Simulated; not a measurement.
Hf₂CF₂:
```xyz
5
Lattice="3.1903 0.0000 0.0000 -1.5951 2.7629 0.0000 0.0000 0.0000 37.0000" Properties=species:S:1:pos:R:3 pbc="T T F"
F      0.0000     0.0000    15.8012
Hf     1.5951     0.9210    17.2170
C      0.0000     0.0000    18.5000
Hf     0.0000     1.8419    19.7830
F      0.0000     0.0000    21.1988
```
The layer is periodic in x and y and isolated along z.

Relaxed with PBE. Special points in fractions of this cell's reciprocal vectors: Γ (0.000, 0.000, 0.000); M (0.500, 0.000, 0.000); K (0.333, 0.333, 0.000).

Q: List the band energies nearest the Fermi level at these points for DFT-PBE with PAW potentials.

A: In eV from the Fermi level; about four levels below and three above (degenerate sets whole), none deeper than 8.9 eV; points with the same levels are listed once.

```csv
k,below,above
Γ,-4.66 -3.32 -3.32 -0.16,0.99 0.99 1.25
M,-5.44 -3.68 -3.21 -2.22,1.63 2.81 3.71
K,-4.74 -4.74 -3.27 -0.12 -0.12,2.65 3.01 3.01
```

Space group P-3m1 (M2XT2 MXene (hcp sites)-type). The layer was typed in or built on a layer type; whether it exists free-standing was not checked. Symmetry was held in the PBE relaxation; its stability against distortions is not shown here. No spin polarisation was allowed. Spin–orbit coupling is left out wherever it is not named.

Potentials: the later of the program's two PAW sets.
